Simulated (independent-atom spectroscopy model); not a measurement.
# Sr₂ZrFeO₆: microprobe k-ratios

Material: Sr₂ZrFeO₆, density 5.215 g/cm³ (from a DFT-relaxed cell). Simulated microprobe data: single-scattering Monte Carlo (8000 tracks, Dirac elastic cross sections, Joy-Luo stopping), k-ratios against notional pure-element standards, absorption on the way out, no fluorescence or Coster-Kronig feeding. H to Be give no line. Absorption of lines under 1 keV comes from tables that are poor there, so their k-ratios are uncertain by tens of per cent; lines near an edge of the matrix are ill-defined too.

Beam 15 keV at normal incidence, take-off angle 40°.

| line | mass share (%) | k-ratio | k / mass fraction | escaping fraction | mean depth (nm) |
| --- | --- | --- | --- | --- | --- |
| Sr Lα | 41.9 | 0.363 | 0.87 | 0.76 | 330 |
| Zr Lα | 21.8 | 0.153 | 0.70 | 0.63 | 330 |
| Fe Kα | 13.4 | 0.132 | 0.99 | 0.97 | 250 |
| O Kα | 22.9 | 0.0741 | 0.32 | 0.18 | 360 |

Run: 0.82 s of CPU time on 1 thread of Intel(R) Xeon(R) Processor @ 2.60GHz (shared host), peak memory 0.87 GiB. The time includes the standards where they had not yet been cached.
